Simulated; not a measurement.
LuF$_{3}$ in space group P-3c1 (No. 165; Lu on 6f, F on 2a, F on 4d, F on 12g) at seven volumes, plane-wave PAW r²SCAN, shape and atoms relaxed at each. One row is withheld.

```tsv
V (Å³/atom)	P (GPa)	gap on the k-mesh (eV)
9.964	17.31	9.03
10.292	10.56	9.00
10.621	?	?
10.949	0.00	8.67
11.277	-4.11	8.42
11.606	-7.61	8.15
11.934	-10.55	7.89
```

Task: Fit the shown pressures and predict the withheld one.

Result: P = (3/2)B₀(x^(7/2) − x^(5/2))[1 + (3/4)(B′ − 4)(x − 1)] with x = (V₀/V)^(2/3). Least squares on the six rows gives V₀ = 10.949 Å³/atom, B₀ = 149 GPa, B′ = 4.49. At V = 10.621, x = 1.0205 and P = 4.85 GPa. The run itself gave 4.84 GPa.

Task: Do the same for the gap.

Result: A parabola in y = ln(V/V₀) gives E_g = 8.66 + (-6.8)y + (-28)y² eV; at y = -0.0304 that is 8.84 eV. The run gave 8.84 eV.

The first step of the workflow began from a Materials Project structure, measured or hypothetical; the Crystallography Open Database copy checked does not list it. Its standing as an ambient phase is unchecked. Symmetry was held in the r²SCAN relaxation; whether a distortion lowers the energy is not shown. Scalar-relativistic: spin–orbit coupling is off unless named, which matters more the heavier the elements.

Potentials: the later of the program's two PAW sets.
